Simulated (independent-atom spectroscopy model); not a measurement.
**Angle-resolved photoemission from 6 nm MoSe₂ on Si**

Calculated: angle-resolved photoelectron peak ratio of a uniform film on a substrate, with effective attenuation lengths from TPP-2M inelastic mean free paths (nominal band gaps) corrected for elastic scattering by the single-scattering albedo, Dirac-Hartree-Slater cross sections, magic-angle geometry in the dipole approximation. Angles are from the surface normal. Film MoSe₂ (6.37 g/cm³) on Si (2.33 g/cm³), photon energy 5414.7 eV, peaks Mo 2p3/2 (film) and Si 1s (substrate).

Attenuation lengths: 3.96 nm for the film peak in the film, 4.78 nm for the substrate peak in the film and 6.42 nm in the substrate.

The ratio is R = R∞·[1 − exp(−d/(L_f cos θ))]/exp(−d/(L_s cos θ)), with L_f and L_s the first two lengths and R∞ = 0.6092 the ratio of the bulk signals, which holds the third.

```csv
emission angle (°),film/substrate ratio
0,1.67
10,1.71
20,1.85
30,2.14
40,2.70
45,3.17
50,3.89
55,5.05
```
